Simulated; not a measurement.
Problem. NbIr (L1₀ or tetragonal B2, P4/mmm) is relaxed with DFT-r²SCAN with PAW potentials. What lattice parameters of the conventional cell result?

Solution. a = 2.860 Å, c = 3.874 Å.

The first step of the workflow began from a Materials Project structure, measured or hypothetical; the Crystallography Open Database files this formula in space group No. 123, but the cells were not matched. Its standing as an ambient phase is unchecked. The r²SCAN relaxation kept the symmetry of its start; whether a distortion lowers the energy is not shown. The run is not spin-polarised. Axis ratios of metals converge slowly with the k-mesh, so a and c are less sure than the volume. Spin–orbit coupling is left out wherever it is not named.

Potentials: the later of the program's two PAW sets.
